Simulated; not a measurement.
ZrAl3 in space group I4/mmm (No. 139; Zr on 4e, Al on 4c, Al on 4d, Al on 4e) under volume change, PBEsol in a plane-wave PAW code, shape and atoms relaxed at each volume.

```json
[
 {"V (Å³/atom)": "15.517", "E − E(relaxed) (meV/atom)": "54.7", "P (GPa)": "12.36"},
 {"V (Å³/atom)": "16.028", "E − E(relaxed) (meV/atom)": "23.1", "P (GPa)": "7.60"},
 {"V (Å³/atom)": "16.540", "E − E(relaxed) (meV/atom)": "?", "P (GPa)": "?"},
 {"V (Å³/atom)": "17.051", "E − E(relaxed) (meV/atom)": "0.0", "P (GPa)": "0.00"},
 {"V (Å³/atom)": "17.563", "E − E(relaxed) (meV/atom)": "4.9", "P (GPa)": "-3.02"},
 {"V (Å³/atom)": "18.074", "E − E(relaxed) (meV/atom)": "18.8", "P (GPa)": "-5.61"},
 {"V (Å³/atom)": "18.586", "E − E(relaxed) (meV/atom)": "?", "P (GPa)": "?"}
]
```

Task: Complete the blanks.

Result: 
- 16.540, E − E(relaxed) (meV/atom): 5.5
- 16.540, P (GPa): 3.52
- 18.586, E − E(relaxed) (meV/atom): 40.4
- 18.586, P (GPa): -7.84

Task: What does a third-order Birch–Murnaghan fit give for V₀, B₀ and B′?

Result: V₀ = 17.05 Å³/atom, B₀ = 108 GPa, B′ = 4.0.

The workflow started from a Materials Project entry (that database holds measured and hypothetical structures alike); the Crystallography Open Database files this formula in space group No. 139, but the cells were not matched. Whether it is the stable phase at ambient conditions was not checked. Symmetry was held in the PBEsol relaxation; its stability against distortions is not shown here. No spin polarisation was allowed.

Potentials: the earlier of the program's two PAW sets. The files were generated under PBE; for other functionals the program regenerates the frozen cores, and for LDA and PBEsol the local potential too.
